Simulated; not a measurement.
AgI (CsCl type, space group No. 221) at seven volumes, plane-wave PAW PBEsol, scaled uniformly. One row is withheld.

```json
[
 {"V (Å³/atom)": "23.829", "P (GPa)": "?"},
 {"V (Å³/atom)": "24.615", "P (GPa)": "3.19"},
 {"V (Å³/atom)": "25.401", "P (GPa)": "1.47"},
 {"V (Å³/atom)": "26.186", "P (GPa)": "0.00"},
 {"V (Å³/atom)": "26.972", "P (GPa)": "-1.21"},
 {"V (Å³/atom)": "27.757", "P (GPa)": "-2.21"},
 {"V (Å³/atom)": "28.543", "P (GPa)": "-3.03"}
]
```

Q: Fit the shown pressures and predict the withheld one.

A: Third-order Birch–Murnaghan: P = (3/2)B₀(x^(7/2) − x^(5/2))[1 + (3/4)(B′ − 4)(x − 1)] with x = (V₀/V)^(2/3). Least squares on the six rows gives V₀ = 26.188 Å³/atom, B₀ = 44.00 GPa, B′ = 5.15. At V = 23.829, x = 1.0650 and P = 5.30 GPa. The run itself gave 5.11 GPa.

Space group Pm-3m (CsCl type). The workflow started from a Materials Project entry (that database holds measured and hypothetical structures alike); the Crystallography Open Database copy checked does not list it. It is not the phase usual at ambient conditions (space group No. 186, 216). Symmetry was held in the PBEsol relaxation. At this level the phase is mechanically unstable. No spin polarisation was allowed. Its formation energy is positive at this level. Scalar-relativistic: spin–orbit coupling is off unless named, which matters more the heavier the elements.

Potentials: the earlier of the program's two PAW sets. The files were generated under PBE; for other functionals the program regenerates the frozen cores, and for LDA and PBEsol the local potential too.
